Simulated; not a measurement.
Property card for two-dimensional TaAs4Ge2

TaAs4Ge2:
```
CELL_PARAMETERS angstrom
      3.76559     0.00000     0.00000
     -1.88279     3.26110     0.00000
      0.00000     0.00000    47.00000
ATOMIC_POSITIONS crystal
  As 0.33333 0.66667 0.39173
  Ge 0.66667 0.33333 0.41604
  As 0.66667 0.33333 0.46824
  Ta 0.00000 0.00000 0.50000
  As 0.66667 0.33333 0.53176
  Ge 0.66667 0.33333 0.58396
  As 0.33333 0.66667 0.60827
```
Free-standing layer in the xy plane with vacuum along z and no interaction between images.

Method: DFT-PBE with PAW potentials. Lattice and atoms are relaxed at this level; other levels are named.

**Structure**

| Quantity | Result |
|---|---|
| In-plane lattice | a = 3.766 Å |
| Distance between the outermost nuclei | 10.18 Å |

**Electronic structure**

| Quantity | Result |
|---|---|
| Electronic character | metallic |
| Work function | 4.86 eV |
| Gap with spin–orbit coupling | none |

Space group P-6m2 (MA2Z4 (prismatic core, outer Z over the empty site)-type). The layer was typed in or built on a layer type; whether it exists free-standing was not checked. The PBE relaxation kept the symmetry of its start; its stability against distortions is not shown here. The workflow began spin-polarised and lost its moments. The cell computed holds a single Ta atom, so no antiferromagnetic order was within reach. Scalar-relativistic: spin–orbit coupling is off unless named, which matters more the heavier the elements.

Potentials: the later of the program's two PAW sets.
